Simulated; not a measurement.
Theory: DFT PBE, scalar-relativistic, plane waves, PAW. The final run on the 2-atom cell used 420 eV, a Γ-centred 24×24×24 mesh, 0.10 eV smearing and no spin polarisation.

The zero of energy is the elements' standard structures at the same level; no fitted shifts are applied.

**Question.** Suggest a trial structure for a trigonal metal made of Cu and Pt, with a formation energy near −0.16 eV/atom and a density near 15.33 g/cm³, in a cell of 2 atoms. Its symmetry should be R-3m (No. 166).

**Answer.** CuPt, space group R-3m (No. 166). Cu is surrounded by 6 Pt at 2.67 Å and 6 Cu at 2.74 Å; Pt is surrounded by 6 Cu at 2.67 Å and 6 Pt at 2.74 Å.

```xyz
2
Lattice="1.3700 0.7909 4.3089 -1.3700 0.7909 4.3089 0.0000 -1.5819 4.3089" Properties=species:S:1:pos:R:3 pbc="T T T"
Cu    0.0000    0.0000    0.0000
Pt    0.0000    0.0000    6.4634
```

| Item | Value |
| --- | --- |
| Volume per atom | 14.01 Å³ |
| Density | 15.33 g/cm³ |
| Energy over the elements | −0.16 eV/atom |
| Gap on the 24×24×24 mesh of the 2-atom cell | 0 eV (a metal) |

The cell was reached from a generator's guess, though it ends in a space group that the Crystallography Open Database lists for this formula. The answer needn't be unique; the calculation gave this one.

These runs have no spin–orbit coupling, which can matter for Pt. This cell was reached by moving the atoms of another relaxed cell at random and relaxing again, last within the group found; it had no such test of its own.

Wall-clock times, where recorded: PBE single point (4 atoms), 7.7 s; PBE cell relaxation (2 runs, 2 to 4 atoms), 2.5 to 3.1 min each. They ran on one thread of Arm Neoverse V2. Launch command: `dft run input.yaml --threads 1 --pin off --max-ram 2560MiB --backend cpu --events-out ev --progress --plain --runs-dir out`. The times give a sense of scale, and aren't a controlled comparison. The hosts were shared, and the program was a development build.
